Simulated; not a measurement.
**Does relaxation matter for the field gradients of SiC with indium replacing Si?**

Start: a supercell of SiC (zinc blende type, F-43m) built from a structure deposited in the COD, with all atoms left at the host's positions.

Space group F-43m (No. 216); a = 13.0740 Å.

| site | Wyckoff | site symmetry | x | y | z |
| --- | --- | --- | --- | --- | --- |
| In | 4a | -43m | 0.0000 | 0.0000 | 0.0000 |
| Si2 | 48h | ..m | 0.1667 | 0.0000 | 0.1667 |
| Si5 | 16e | .3m | 0.3333 | 0.8333 | 0.1667 |
| Si9 | 16e | .3m | 0.6667 | 0.6667 | 0.3333 |
| Si15 | 24f | 2.mm | 0.5000 | 0.6667 | 0.5000 |
| C28 | 16e | .3m | 0.0833 | 0.9167 | 0.0833 |
| C29 | 24g | 2.mm | 0.2500 | 0.9167 | 0.2500 |
| C33 | 48h | ..m | 0.5833 | 0.7500 | 0.4167 |
| C41 | 16e | .3m | 0.4167 | 0.5833 | 0.4167 |
| C54 | 4c | -43m | 0.7500 | 0.2500 | 0.7500 |

One atom of each set is listed; the run and its k-mesh use a cell of 54 atoms with edges of 9.24, 9.24, 9.24 Å.

Computed with an electronic-structure code: DFT, PBE, plane waves and PAW, scalar-relativistic, collinear spin, 420 eV cutoff, Γ-centred 3×3×3 k-points, Fermi–Dirac smearing 0.01 eV. Start moments as typed (μB): 1 on each In, none on the rest.

The largest force at the start is 7.3 eV/Å. Relaxing the ions at fixed cell moves them by 0.225 Å at most (atom 28, C) and 0.062 Å rms.

```tsv
site	moved (Å)	first shell before	first shell after	V_zz before (10²¹ V/m²)	η before
In	0.000	4 C at 1.89 Å	4 C at 2.11 Å	0.00	–
Si2	0.024	4 C at 1.89 Å	4 C at 1.84–1.89 Å	-0.26	0.15
Si5	0.000	4 C at 1.89 Å	4 C at 1.89 Å	0.033	0.00
Si9	0.000	4 C at 1.89 Å	4 C at 1.89 Å	<0.005	–
Si15	0.001	4 C at 1.89 Å	4 C at 1.89 Å	-0.008	0.24
C28	0.225	1 In at 1.89 Å, 3 Si at 1.89 Å	3 Si at 1.84 Å, 1 In at 2.11 Å	-0.16	0.00
C29	0.002	4 Si at 1.89 Å	4 Si at 1.87–1.89 Å	-0.018	0.59
C33	0.001	4 Si at 1.89 Å	4 Si at 1.89 Å	0.040	0.93
C41	0.000	4 Si at 1.89 Å	4 Si at 1.89 Å	0.010	0.00
```

(1) How do the gradients change?

Results:

(1) 

| site | V_zz after | η after | change of V_zz |
| --- | --- | --- | --- |
| In | 0.00 | – | 0.00 |
| Si2 | -0.97 | 0.66 | -0.71 |
| Si5 | 0.040 | 0.00 | +0.01 |
| Si9 | -0.028 | 0.00 | -0.03 |
| Si15 | -0.068 | 0.38 | -0.06 |
| C28 | 0.75 | 0.00 | +0.91 |
| C29 | -0.44 | 0.06 | – |
| C33 | -0.073 | 0.13 | – |
| C41 | 0.020 | 0.00 | +0.01 |

The largest change of V_zz along a kept axis is on C28, from -0.16 to 0.75. Where |V_zz| stays above 0.1 and the axes keep their order, η moves most on Si2, from 0.15 to 0.66. V_zz changes sign on C28 (same axis). On C33, C29 the largest principal value lies along another axis in the second run, so the two V_zz can't be compared directly. Other sites without a gradient aren't listed.

The defect repeats with the cell of 54 atoms, so it feels its images: sites between two images don't show the values beside a lone defect, and zeros or small values of η there can come from the images' arrangement. The defect cell has no gap above 0.1 eV on its mesh, so the values can hang on the smearing and the k-mesh. Without spin–orbit coupling (the program notes it for In) the gradients can shift by some per cent, and by up to a factor of two, as the program warns. The run lost most of its start moments on In; a state with other moments may lie lower.
Before: The cell keeps the host's lattice, where the PBE pressure is 9 GPa. The neighbours have not yet relaxed around the defect (largest force 7.3 eV/Å), so the values at and beside it are those of a strained start, not of the defect in a real crystal.
After: The relaxation keeps the site symmetry -43m of the start, so the impurity can't leave its site; a distortion that would localise the partly filled state isn't explored. The cell keeps the host's lattice, where the PBE pressure is 7 GPa.

Of two timed runs behind this (inputs of 54 atoms), the shorter took 3.6 min of wall time and the longer 6.6 min, on one thread of Arm Neoverse V2. Launch command: `dft run input.yaml --threads 1 --pin off --max-ram 3072MiB --backend cpu --events-out ev --progress --plain --runs-dir out`. The machines were shared, and the program was a development build.
